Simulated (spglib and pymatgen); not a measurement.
Simulated powder pattern, Cu Kα, λ = 1.54184 Å (kinematic, ideal powder, no thermal factors, no anomalous dispersion; the 14 strongest lines at most, above 1 %, up to 2θ = 90°):

```csv
2θ (°),I/Imax (%)
27.08,20
27.79,28
28.21,100
28.68,82
29.29,26
29.95,57
31.48,27
34.23,13
46.34,35
47.76,99
50.60,33
53.57,23
56.67,67
89.05,16
```

Which structure gives this pattern?
(A) ZnS, P3m1 (No. 156), a = b = 3.8079 Å, c = 49.8181 Å, α = β = 90.00°, γ = 120.00°
(B) ZnS, P3m1 (No. 156), a = b = 3.8069 Å, c = 49.8389 Å, α = β = 90.00°, γ = 120.00°
(C) ZnS, P3m1 (No. 156), a = b = 3.8073 Å, c = 49.8454 Å, α = β = 90.00°, γ = 120.00°
(D) ZnS, R3m, hexagonal axes (No. 160), a = b = 3.8083 Å, c = 56.0308 Å, α = β = 90.00°, γ = 120.00°

D, ZnS, R3m, hexagonal axes (No. 160), a = b = 3.8083 Å, c = 56.0308 Å, α = β = 90.00°, γ = 120.00°

Other candidates: ZnS, DFT-relaxed, Materials Project mp-555779; ZnS, DFT-relaxed, Materials Project mp-556775; ZnS, DFT-relaxed, Materials Project mp-556950.

Coordinates from mp-555280 of the Materials Project (computed, not measured). Worked out with spglib and pymatgen to 0.01 Å.
